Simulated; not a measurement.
FePt (L1₀ or tetragonal B2), relaxed and computed with several functionals (plane waves, PAW).

```
functional       a (Å)       c (Å)  V (Å³/atom)  ΔH_f (eV/atom)  B₀ by P(V) fit (GPa)                               spin order and moments (μB)
----------  ----------  ----------  -----------  --------------  --------------------  --------------------------------------------------------
PBEsol           2.688       3.713        13.42           -0.20                   233  ferromagnetic; net 1.61 per atom; largest site about 2.9
r²SCAN           2.730       3.730        13.90           -0.34                   217  ferromagnetic; net 1.77 per atom; largest site about 3.3
PBE         (withheld)  (withheld)   (withheld)      (withheld)            (withheld)                                                (withheld)
```

### Question
Fill in the missing entries.

### Answer

- PBE, a (Å): 2.729
- PBE, c (Å): 3.763
- PBE, V (Å³/atom): 14.01
- PBE, ΔH_f (eV/atom): -0.23
- PBE, B₀ by P(V) fit (GPa): 202
- PBE, spin order and moments (μB): ferromagnetic; net 1.64 per atom; largest site about 3.0

Spin orders computed, not proven ground states: FePt, L1₀ or tetragonal B2 with PBEsol ferromagnetic; FePt, L1₀ or tetragonal B2 with r²SCAN ferromagnetic; FePt, L1₀ or tetragonal B2 with PBE ferromagnetic. All cells were relaxed under the symmetry of their starts (and spin orders); stability against distortions was not tested throughout. Scalar-relativistic: spin–orbit coupling is off unless named, which matters more the heavier the elements.

Potentials: the earlier of the program's two PAW sets. The files were generated under PBE; for other functionals the program regenerates the frozen cores, and for LDA and PBEsol the local potential too.

The program is a plane-wave DFT code.

Formation energies count from the lowest solids of the elements computed at the same level, not from gases.
